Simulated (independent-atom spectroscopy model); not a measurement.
# GdSi₂Os₂: calculated X-ray and electron spectroscopy data

Density 11.675 g/cm³ (from a DFT-relaxed cell); formula mass 594 g/mol; mass fractions Gd 26.5 %, Si 9.5 %, Os 64.1 %.

**X-ray optical constants.** Computed refractive index n = 1 − δ + iβ (Henke tables, independent atoms, no near-edge structure). The attenuation length counts photoabsorption alone, and no critical angle is given where β exceeds 0.3 δ.

```
hν (eV)          δ          β  attenuation length (μm)  critical angle (°)
  91.84  4.285e-02  2.191e-02                   0.0490                   –
    157  2.108e-02  2.395e-02                   0.0262                   –
  676.8  2.464e-03  1.194e-03                    0.122                   –
    919  1.449e-03  5.179e-04                    0.207                   –
  929.7  1.416e-03  5.009e-04                    0.212                   –
 1253.6  7.620e-04  3.727e-04                    0.211                   –
 1486.7  5.920e-04  2.146e-04                    0.309                   –
   3250  1.722e-04  5.202e-05                    0.584                   –
 5414.7  6.460e-05  8.776e-06                     2.08               0.651
  19100  5.435e-06  3.775e-07                     13.7               0.189
```

The total electron density is 2.89 per Å³.

**Electron mean free paths.** Computed with TPP-2M (inelastic) and free-atom Dirac partial waves (elastic, transport); the effective attenuation length for overlayers is L = λ(1 − 0.738 ω) with albedo ω = λ/(λ + λ_tr). The TPP-2M gap parameter is set to 0, which shortens the paths if the solid is an insulator. Both formulas are extrapolated above 2 keV.

TPP-2M valence count per formula unit: 33; free-electron plasmon energy 23.2 eV.

```
energy (eV)  inelastic λ (nm)  elastic (nm)  transport (nm)  albedo  attenuation length (nm)
        100             0.465         0.190           0.903   0.340                    0.348
       1000              1.62         0.715            3.64   0.307                     1.25
       1330              2.00         0.836            4.87   0.291                     1.57
       1400              2.08         0.859            5.13   0.288                     1.64
       1460              2.15         0.879            5.35   0.286                     1.69
       5000              5.71          1.79            24.8   0.187                     4.92
       8000              8.43          2.39            48.2   0.149                     7.51
      10000              10.2          2.73            66.2   0.133                     9.17
```

**Photoelectron survey.** Simulated survey. Each area is atoms × Dirac-Hartree-Slater cross section × dipole angular factor (unpolarised light) × TPP-2M mean free path, with flat transmission and tabulated elemental binding energies, so there are no chemical shifts. The TPP-2M gap parameter is set to 0, which shortens the paths if the solid is an insulator. Listed are full shells bound by more than 14 eV, with kinetic energy above 150 eV and area above 1 % of the strongest (a doublet is listed only if both partners pass the cuts on binding and kinetic energy, and then whole if its stronger partner passes 1 %); Auger lines and the 2s levels of N, O and F are left out, and shallow levels are bands in real solids.

Conditions: photon energy 1486.7 eV, 45° between source and analyser.

```
binding energy (eV)  assignment  relative intensity
               20.0       Gd 5p                 4.4
               36.0       Gd 5s                 1.4
               44.5    Os 5p3/2                 9.6
               50.7    Os 4f7/2                77.1
               53.4    Os 4f5/2                60.6
               58.0    Os 5p1/2                 4.2
               84.0       Os 5s                 4.1
               99.2    Si 2p3/2                 5.9
               99.8    Si 2p1/2                 3.0
              142.6       Gd 4d                52.7
              149.7       Si 2s                 8.8
              271.0    Gd 4p3/2                17.4
              278.5    Os 4d5/2               100.0
              286.0    Gd 4p1/2                 7.8
              293.1    Os 4d3/2                69.1
              378.6       Gd 4s                 6.1
              470.7    Os 4p3/2                44.8
              549.1    Os 4p1/2                16.4
              658.2       Os 4s                12.5
             1189.6    Gd 3d5/2                90.7
             1221.9    Gd 3d3/2                59.7
```
